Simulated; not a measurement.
GeSe:
```yaml
crystal:
  lattice:
    - [11.01630, 0.00000, 0.00000]
    - [0.00000, 3.79190, 0.00000]
    - [0.00000, 0.00000, 4.58800]
  atoms:
    - { symbol: Ge, position: [0.12537, 0.25000, 0.11771] }
    - { symbol: Ge, position: [0.87463, 0.75000, 0.88229] }
    - { symbol: Ge, position: [0.37463, 0.75000, 0.61771] }
    - { symbol: Ge, position: [0.62537, 0.25000, 0.38229] }
    - { symbol: Se, position: [0.85119, 0.25000, 0.51236] }
    - { symbol: Se, position: [0.14881, 0.75000, 0.48764] }
    - { symbol: Se, position: [0.64881, 0.75000, 0.01236] }
    - { symbol: Se, position: [0.35119, 0.25000, 0.98764] }
```

Relaxed with r²SCAN+D4. Independent-particle spectrum: no excitons, no local fields, no scissors shift; 0.1 eV broadening; ε₁ of the summed bands alone.

### Question
Tabulate the dielectric function from r²SCAN+D4 in a plane-wave PAW code.

### Answer


| E (eV) | ε₁ xx | ε₂ xx | ε₁ yy | ε₂ yy | ε₁ zz | ε₂ zz |
|---|---|---|---|---|---|---|
| 0.0 | 12.40 | 0.00 | 13.09 | 0.00 | 12.66 | 0.00 |
| 0.4 | 12.57 | 0.00 | 13.25 | 0.00 | 12.85 | 0.00 |
| 0.8 | 13.16 | 0.00 | 13.77 | 0.00 | 13.48 | 0.00 |
| 1.2 | 14.43 | 0.00 | 14.80 | 0.00 | 14.87 | 0.31 |
| 1.6 | 17.92 | 0.25 | 16.89 | 0.02 | 18.55 | 1.59 |
| 2.0 | 20.65 | 9.98 | 22.86 | 2.23 | 17.61 | 6.74 |
| 2.4 | 16.24 | 15.93 | 22.93 | 11.00 | 16.36 | 8.62 |
| 2.8 | 9.01 | 11.89 | 17.36 | 16.45 | 15.80 | 11.50 |
| 3.2 | 9.30 | 9.64 | 15.98 | 18.54 | 15.14 | 13.55 |
| 3.6 | 12.11 | 11.17 | 7.40 | 22.40 | 11.40 | 17.32 |
| 4.0 | 8.54 | 18.59 | 3.97 | 20.67 | 6.61 | 22.68 |
| 4.4 | 1.84 | 15.23 | -1.09 | 19.05 | -0.55 | 19.73 |
| 4.8 | 1.36 | 14.62 | -4.38 | 13.41 | -4.90 | 14.03 |
| 5.2 | -1.04 | 14.00 | -3.40 | 13.04 | -3.99 | 11.33 |
| 5.6 | -4.09 | 12.60 | -3.97 | 10.24 | -5.18 | 9.11 |
| 6.0 | -5.87 | 8.93 | -7.01 | 8.86 | -4.69 | 6.86 |
| 6.4 | -4.82 | 6.21 | -6.05 | 5.52 | -4.47 | 5.67 |
| 6.8 | -4.26 | 4.86 | -4.92 | 4.28 | -3.77 | 4.40 |
| 7.2 | -3.41 | 3.56 | -3.74 | 3.19 | -3.17 | 3.32 |
| 7.6 | -1.85 | 3.27 | -2.88 | 2.92 | -2.50 | 2.94 |
| 8.0 | -1.81 | 3.45 | -2.09 | 2.69 | -1.83 | 2.35 |
| 8.4 | -1.84 | 3.43 | -2.07 | 2.86 | -1.11 | 2.28 |
| 8.8 | -2.22 | 2.71 | -2.00 | 2.34 | -0.38 | 2.69 |
| 9.2 | -1.19 | 2.15 | -1.55 | 2.56 | -0.90 | 3.58 |
| 9.6 | -0.78 | 2.81 | -1.69 | 2.37 | -1.70 | 3.25 |
| 10.0 | -1.17 | 3.37 | -1.60 | 2.14 | -1.53 | 2.26 |
| 10.4 | -1.97 | 2.62 | -1.49 | 2.09 | -1.15 | 2.35 |
| 10.8 | -1.98 | 2.40 | -1.55 | 1.88 | -1.17 | 2.20 |
| 11.2 | -1.81 | 1.80 | -1.52 | 1.72 | -1.18 | 2.25 |
| 11.6 | -1.62 | 1.46 | -1.50 | 1.46 | -1.40 | 2.22 |
| 12.0 | -1.51 | 1.28 | -1.47 | 1.20 | -1.72 | 1.66 |

### Question
From ε at 2.0 eV (xx: 20.65 + 9.98i), find n, k, the normal reflectivity and the absorption coefficient.

### Answer
n = 4.67, k = 1.069, R = 44 %, α = 2kE/ħc = 220000 cm⁻¹.

With all bands, ε∞ without local fields is 12.5 (xx), 13.1 (yy), 12.7 (zz).

Space group Pnma. The cell was relaxed with r²SCAN+D4 under the symmetry of its start; of distortions, only those at the zone centre were tested. Scalar-relativistic: spin–orbit coupling is off unless named, which matters more the heavier the elements.

Potentials: the later of the program's two PAW sets.
